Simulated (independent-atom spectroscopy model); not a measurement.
Simulated: angle-resolved photoelectron peak ratio of a uniform film on a substrate, with effective attenuation lengths from TPP-2M inelastic mean free paths (nominal band gaps) corrected for elastic scattering by the single-scattering albedo, Dirac-Hartree-Slater cross sections, magic-angle geometry in the dipole approximation. Angles are from the surface normal. Film PbS (7.57 g/cm³) on Si (2.33 g/cm³), photon energy 1253.6 eV, peaks Pb 4f7/2 (film) and Si 2s (substrate).

Attenuation lengths: 1.87 nm for the film peak in the film, 1.85 nm for the substrate peak in the film and 2.33 nm in the substrate.

**Question.** The model is R = R∞·[1 − exp(−d/(L_f cos θ))]/exp(−d/(L_s cos θ)), with L_f and L_s the lengths of the film and substrate peaks in the film, and R∞ = 4.526 the ratio of the two bulk signals. How thick is the film?

| emission angle (°) | film/substrate ratio |
| --- | --- |
| 0 | 13.8 |
| 10 | 14.2 |
| 20 | 15.5 |
| 30 | 18.3 |
| 40 | 23.6 |
| 45 | 28.3 |
| 50 | 35.5 |
| 55 | 47.5 |

**Answer.** d = 2.6 nm. At normal emission 1 − exp(−d/L_f) = 0.751 and exp(−d/L_s) = 0.246, which gives R ≈ 13.8.
